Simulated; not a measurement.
The relaxed structure here is a generated cell of Ti: the first start was made by a random draw of sites in a space group, and the end was not matched to a known phase here, so it may be hypothetical. Known forms of Ti include space group No. 194.

A relaxed structure of Ti. Space group P4/nmm (No. 129). The numbers are results of r2SCAN (plane waves to 500 eV, PAW, scalar-relativistic), not measurements.

```xyz
2
Lattice="2.7654 0.0000 0.0000 0.0000 2.7654 0.0000 0.0000 0.0000 4.6097" Properties=species:S:1:pos:R:3 pbc="T T T"
Ti     0.0000     1.3827     1.2930
Ti     1.3827     0.0000     3.3167
```

| Item | Result |
|---|---|
| Volume per atom | 17.63 Å³ |
| Band gap | no gap (metallic) |
| Density of states at the Fermi level | about 0.94 states/eV/atom (0.05 eV Fermi–Dirac broadening, 17×17×10 k-mesh) |
| Shortest distances | Ti–Ti 2.77 Å |
| k-mesh | 17×17×10 |

Band energies at high-symmetry points (eV from the Fermi level; labels of this space group; no spin-orbit coupling), from −5 eV up to 1.2 eV:

```json
[
 {"point": "Γ", "energies": "-2.72 -1.62 0.27 0.54"},
 {"point": "X", "energies": "-1.89 -1.89 -0.94 -0.94 0.24 0.24"},
 {"point": "M", "energies": "-2.64 -2.64 -1.66 -1.66"},
 {"point": "Z", "energies": "-4.42 -4.37 -1.23 -0.47 -0.26"},
 {"point": "R", "energies": "-2.60 -2.60 0.28 0.28 0.65 0.65"},
 {"point": "A", "energies": "-2.02 -2.02 -0.67 -0.67 0.39 0.39"}
]
```

The run was made without spin polarisation, so magnetic states were not tried.

The relaxation began from a disturbed two-atom cell with no symmetry beyond inversion (P-1) and rose to P4/nmm. Distortions that need a larger cell were not tried, so the end may still be a saddle point rather than a minimum.

It was reached from a disturbed copy of a P4/mmm (No. 123) cell, against which it lies -0.83 eV/atom.
